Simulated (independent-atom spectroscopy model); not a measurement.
# X-ray reflectivity of MoSe₂ / Hf / Rh / SrTiO₃

Calculated: specular X-ray reflectivity by Parratt recursion with Névot-Croce roughness and Henke factors; no beam divergence or background; θ is the grazing angle of incidence, not 2θ. Photon energy 8047.8 eV; layers from the top.

```
 layer  density (g/cm³)  thickness (nm)  roughness of its top (nm)
 MoSe₂             6.41              43                       0.29
    Hf            12.47            6.84                       0.36
    Rh             12.3            2.43                       0.17
SrTiO₃             5.12       substrate                       0.81
```

(θ (°), log₁₀ R): (0.070, -0.01), (0.090, -0.01), (0.110, -0.01), (0.130, -0.02), (0.150, -0.02), (0.170, -0.02), (0.190, -0.03), (0.210, -0.03), (0.230, -0.04), (0.250, -0.04), (0.270, -0.05), (0.290, -0.07), (0.310, -0.09), (0.330, -0.16), (0.350, -0.60), (0.370, -0.49), (0.390, -1.18), (0.410, -0.51), (0.430, -1.42), (0.450, -0.82), (0.470, -0.73), (0.490, -1.64), (0.510, -1.25), (0.530, -1.06), (0.550, -1.70), (0.570, -2.39), (0.590, -1.65), (0.610, -1.95), (0.630, -2.28), (0.650, -2.01), (0.670, -2.49), (0.690, -2.65), (0.710, -1.88), (0.730, -1.89), (0.750, -2.67), (0.770, -2.52), (0.790, -1.90), (0.810, -1.93), (0.830, -2.60), (0.850, -2.80), (0.870, -2.14), (0.890, -2.14), (0.910, -2.73), (0.930, -3.68), (0.950, -2.58), (0.970, -2.52), (0.990, -3.01), (1.010, -3.67), (1.030, -3.03), (1.050, -3.07)

The reflectivity stays below one half from 0.35° on. Away from its ends the grid shows 11 minima deeper than 0.02 in log₁₀ R, and log₁₀ R is -3.1 at 1.05°.
